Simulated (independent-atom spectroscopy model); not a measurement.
## X-ray reflectivity of MoS₂ / SiC / SrTiO₃

Calculated: specular X-ray reflectivity by Parratt recursion with Névot-Croce roughness and Henke factors; no beam divergence or background; θ is the grazing angle of incidence, not 2θ. Photon energy 8047.8 eV; layers from the top.

```csv
layer,density (g/cm³),thickness (nm),roughness of its top (nm)
MoS₂,4.5,46.1,0.83
SiC,3.04,52.3,0.48
SrTiO₃,5.12,substrate,0.16
```

(θ (°), log₁₀ R): (0.060, -0.01), (0.070, -0.01), (0.080, -0.01), (0.090, -0.01), (0.100, -0.02), (0.110, -0.02), (0.120, -0.02), (0.130, -0.02), (0.140, -0.02), (0.150, -0.03), (0.160, -0.03), (0.170, -0.03), (0.180, -0.04), (0.190, -0.04), (0.200, -0.04), (0.210, -0.05), (0.220, -0.05), (0.230, -0.06), (0.240, -0.06), (0.250, -0.07), (0.260, -0.08), (0.270, -0.10), (0.280, -0.13), (0.290, -0.17), (0.300, -0.34), (0.310, -0.48), (0.320, -0.88), (0.330, -0.58), (0.340, -1.03), (0.350, -1.16), (0.360, -1.13), (0.370, -1.44), (0.380, -1.07), (0.390, -1.12), (0.400, -1.72), (0.410, -1.70), (0.420, -1.52), (0.430, -1.86), (0.440, -1.69), (0.450, -1.43), (0.460, -1.60), (0.470, -2.23), (0.480, -2.11), (0.490, -1.91), (0.500, -2.22), (0.510, -2.23), (0.520, -1.83), (0.530, -1.82), (0.540, -2.21), (0.550, -2.71), (0.560, -2.32), (0.570, -2.33), (0.580, -2.79), (0.590, -2.48), (0.600, -2.12), (0.610, -2.15), (0.620, -2.58), (0.630, -2.97), (0.640, -2.60), (0.650, -2.65)

The reflectivity stays below one half from 0.3° on. Away from its ends the grid shows 10 minima deeper than 0.02 in log₁₀ R, and log₁₀ R is -2.7 at 0.65°.
